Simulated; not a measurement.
With the unnamed program at the r²SCAN level (PAW), Cu₂SiSe₃ in the monoclinic phase (Cc; Pearson symbol mS24) relaxes to a = 6.676 Å, b = 11.728 Å, c = 6.681 Å, β = 108.5°. Si has 4 nearest neighbours from 2.26 Å (tetrahedral); Cu on 4a has 4 nearest neighbours from 2.38 Å (tetrahedral); Cu on 4a has 4 nearest neighbours from 2.39 Å (tetrahedral); Se on 4a has 4 nearest neighbours from 2.26 Å (tetrahedral). Against the elements it lies at -34 kJ/mol-atom, with no fitted shifts.

The Kohn–Sham gap is 0.68 eV (direct). The valence maximum lies at Γ and the conduction minimum at Γ. The electron mass is 0.092, 0.14, 0.14 mₑ (principal values). The hole mass is 0.11, 0.84, 2.1 mₑ (principal values).

An equation-of-state fit gives a bulk modulus of 715 kbar.

The workflow started from a Materials Project entry (that database holds measured and hypothetical structures alike); the Crystallography Open Database copy checked does not list it. With Si and Cu taken as one species the cell has the higher symmetry F-43m, so it may be an ordered model of a mixed-site phase. Whether it is the stable phase at ambient conditions was not checked. The cell was relaxed with r²SCAN under the symmetry of its start; whether a distortion lowers the energy is not shown. The run is not spin-polarised. The references are the lowest solids computed at this level, not always the standard phases. Scalar-relativistic: spin–orbit coupling is off unless named, which matters more the heavier the elements.

Potentials: the later of the program's two PAW sets.
